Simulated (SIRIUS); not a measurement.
A self-consistent single point of AlN (P6_3mc, 8 atoms in the cell; from Materials Project mp-661, changed as shown) with SIRIUS.

Level of theory: PBE, GBRV PBE ultrasoft pseudopotentials (plane waves; SIRIUS).

The change in words: lattice scaled by 0.98. Reference geometry (P6_3mc):
```
AlN
1.0
    3.12859     0.00000     0.00000
    0.00000     5.41888     0.00000
    0.00000     0.00000     5.01696
Al N
4 4
Direct
  0.50000   0.16667   0.49929
  0.00000   0.33333   0.99929
  0.00000   0.66667   0.49929
  0.50000   0.83333   0.99929
  0.50000   0.16667   0.88071
  0.00000   0.33333   0.38071
  0.00000   0.66667   0.88071
  0.50000   0.83333   0.38071
```

Reference input (self-consistent single point, DFT, PBE, plane waves, GBRV PBE ultrasoft pseudopotentials): parameters.ngridk = 10 6 6; parameters.xc_functionals = [XC_GGA_X_PBE, XC_GGA_C_PBE]; parameters.gk_cutoff = 6.325 1/bohr; parameters.pw_cutoff = 14.143 1/bohr; parameters.smearing = gaussian; parameters.smearing_width = 0.0001 Ha; potentials = GBRV PBE ultrasoft pseudopotentials; parameters.electronic_structure_method = pseudopotential; parameters.num_bands = 20; parameters.num_mag_dims = 0; parameters.num_dft_iter = 100; parameters.energy_tol = 1e-07 Ha. This run's input differs from it in these lines:

```diff
@@ -32,5 +32,5 @@
     "lattice_vectors": [
-      [5.9121782562, 0.0, 0.0],
-      [0.0, 10.240193433, 0.0],
-      [0.0, 0.0, 9.4806803782]
+      [5.7939343132, 0.0, 0.0],
+      [0.0, 10.0353886951, 0.0],
+      [0.0, 0.0, 9.2910671486]
     ],
```

The program printed (abridged):

```
[find] density tolerance         : 1e-06
[find] total energy tolerance    : 1e-07
[find] iter_solver_tol (initial) : 0.01
[find] iter_solver_tol (target)  : 1e-13
[find] num_dft_iter              : 100
Charges and magnetic moments
--------------------------------------------------------------------------------
total charge          : 32.000000
[find] | SCF iteration   0 out of 100|
[diagonalize] iterative solver tolerance (occupied, empty): 0.01 0.01
[diagonalize] average number of iterations: 2.11458
[find] Charges and magnetic moments
[find] total charge          : 32.000000
[find] Energy
   [... lines left out ...]

[find] Charges and magnetic moments
[find] total charge          : 32.000000
[find] Energy
[find] smearing (-TS)                 :       0.00000000
[find] Total energy                   :     -54.09445228 (Ha),    -108.18890456 (Ry)
[find] Free energy (E-TS)             :     -54.09445228 (Ha),    -108.18890456 (Ry)
[find] band gap (eV)                  :       4.57097676
[find] Efermi                         :       0.37104140
[find] iteration : 20, RMS (target) : 1.6184e-07 (1.0000e-06) , energy difference (target) : -6.0396e-13 (1.0000e-07)
[find] bands are converged : true
[find] iterative solver converged : true
[find] converged after 21 SCF iterations!
[find] Charges and magnetic moments
[find] total charge          : 32.000000
[find] Energy
[find] smearing (-TS)                 :       0.00000000
[find] Total energy                   :     -54.09445228 (Ha),    -108.18890456 (Ry)
[find] Free energy (E-TS)             :     -54.09445228 (Ha),    -108.18890456 (Ry)
[find] band gap (eV)                  :       4.57097676
[find] Efermi                         :       0.37104140
[ground_state] === stress tensor components [kbar] ===
[ground_state] === stress_total ===
[ground_state]  -143.918302    0.000000    0.000000
[ground_state]     0.000000 -143.898188    0.000000
[ground_state]     0.000000    0.000000 -135.710014
[ground_state] ==== total Forces in Ha/bohr =====
   [... lines left out ...]
[ground_state] atom:    3, force:       0.0000000      0.0000217     -0.0004375
[ground_state] atom:    4, force:      -0.0000000      0.0000020      0.0004376
[ground_state] atom:    5, force:      -0.0000000     -0.0000020      0.0004376
[ground_state] atom:    6, force:       0.0000000      0.0000020      0.0004376
[ground_state] atom:    7, force:       0.0000000     -0.0000020      0.0004376
```

The run converged in 21 iterations. SIRIUS prints the stress tensor with tension positive. Against the reference run the free energy rises by 27.8 meV/atom, the pressure goes from 0.70 to 14.12 GPa, the largest force goes from 0.001 to 0.023 eV/Å and the gap on the mesh goes from 4.038 to 4.571 eV.

The structure comes from a collection of computed structures, made at another level of theory; the collection holds predicted forms beside known ones.

Cost on one core: very roughly 2.5 core-minutes.

The gap that the log prints is read on the run's mesh, which can miss the band edges or a crossing.
